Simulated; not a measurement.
InP in space group Pm-3n (No. 223; In on 6c, P on 6d) at seven volumes, the unnamed program at the r²SCAN level (PAW), scaled uniformly. One row is withheld.

| V (Å³/atom) | P (GPa) | gap on the k-mesh (eV) |
|---|---|---|
| 29.174 | 6.14 | 1.49 |
| 30.136 | 3.74 | 1.39 |
| 31.098 | 1.71 | 1.23 |
| 32.060 | 0.00 | 1.06 |
| 33.021 | ? | ? |
| 33.983 | -2.69 | 0.72 |
| 34.945 | -3.72 | 0.56 |

Question: Fit the shown pressures and predict the withheld one.

Answer: Third-order Birch–Murnaghan: P = (3/2)B₀(x^(7/2) − x^(5/2))[1 + (3/4)(B′ − 4)(x − 1)] with x = (V₀/V)^(2/3). Least squares on the six rows gives V₀ = 32.058 Å³/atom, B₀ = 52.53 GPa, B′ = 4.55. At V = 33.021, x = 0.9805 and P = -1.45 GPa. The run itself gave -1.46 GPa.

Question: Do the same for the gap.

Answer: A parabola in y = ln(V/V₀) gives E_g = 1.07 + (-5.3)y + (-8)y² eV; at y = 0.0296 that is 0.91 eV. The run gave 0.89 eV.

The start of the workflow was typed in or built on a structure type; neither database checked (COD, Materials Project) lists it. It is not the phase usual at ambient conditions (space group No. 216). Symmetry was held in the r²SCAN relaxation; its stability against distortions is not shown here. The volume moved by 28 % from the start of the relaxation. Spin–orbit coupling is left out wherever it is not named.

Potentials: the earlier of the program's two PAW sets. The files were generated under PBE; for other functionals the program regenerates the frozen cores, and for LDA and PBEsol the local potential too.
